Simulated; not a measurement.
Polymorphs of MgIn$_{2}$O$_{4}$, each relaxed with PBEsol (plane waves, PAW):

A: spinel (Fd-3m), with the normal cation order (all Mg tetrahedral, all In octahedral); real MgIn$_{2}$O$_{4}$ is a largely inverse spinel
a = b = c = 8.9508 Å, α = β = γ = 90.00°

```csv
atom,site,symmetry,x,y,z
In,16c,.-3m,0.1250,0.1250,0.1250
Mg,8b,-43m,0.5000,0.5000,0.5000
O,32e,.3m,0.3689,0.3689,0.3689
```

B: I-4
a = b = 4.771 Å, c = 9.896 Å, α = β = γ = 90.00°

```tsv
atom	site	symmetry	x	y	z
In	2b	-4..	0.0000	0.0000	0.5000
In	2d	-4..	0.5000	0.0000	0.2500
Mg	2a	-4..	0.0000	0.0000	0.0000
O	8g	1	0.2817	0.2346	0.3891
```

Q: Order them by energy per atom at 0 K (lowest first) at the level PBEsol.

A: A (+0 meV/atom), B (+238 meV/atom)

Q: Give each one's gap.

A: A 1.92 eV; B 1.40 eV.

Constructed cells (a structure type filled with these elements, in neither database checked): B. Built on a structure type that need not be the filed one of that space group: A. Standing as an ambient phase not checked: A. Unstable at this level: B. All cells were relaxed under the symmetry of their starts (and spin orders); stability against distortions was not tested throughout. Spin–orbit coupling is left out wherever it is not named.

Energies hold the estimated change up to a 700 eV cutoff; steps of a few meV lie near the error of the meshes.

Potentials: the earlier of the program's two PAW sets. The files were generated under PBE; for other functionals the program regenerates the frozen cores, and for LDA and PBEsol the local potential too.
